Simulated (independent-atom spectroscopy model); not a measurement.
Simulated for a thin foil from relativistic binary-encounter-Bethe cross sections with tabulated yields, Coster-Kronig feeding and branching; no absorption or detector response. Only a fixed set of main lines is modelled (Kα, Kβ; from Sc Lℓ, Lη, Lα, Lβ1-4,6,15, Lγ1-3; from Gd Mα and Mβ, which are rough), and Siegbahn partners within 80 eV are merged at their weighted mean. Lines under 0.5 % are left out. Conditions: 300 keV beam, spectrum up to 20 keV.

Problem. Which composition gives this spectrum?

```csv
energy (keV),relative intensity
1.254,100.0
4.121,1.6
4.529,0.52
4.649,42.0
5.042,18.7
5.062,2.9
5.143,4.4
5.384,6.9
5.792,3.1
6.069,1.7
```

In this model the signal per atom, relative to the largest, is 0.794 for the peak at 1.254, 1.00 for the peak at 4.649.

A. La₃Mg
B. LaMg
C. LaMg₃
D. La₂Mg

Solution. C. Assignments: 1.254 Mg Kα1,2, 4.121 La Lℓ, 4.529 La Lη, 4.649 La Lα1,2, 5.042 La Lβ1, 5.062 La Lβ4, 5.143 La Lβ3, 5.384 La Lβ2,15, 5.792 La Lγ1, 6.069 La Lγ2,3. Intensity over signal per atom gives Mg 100.0/0.794 ≈ 130, La 42.0/1.00 ≈ 42, in the ratio 3 : 1.
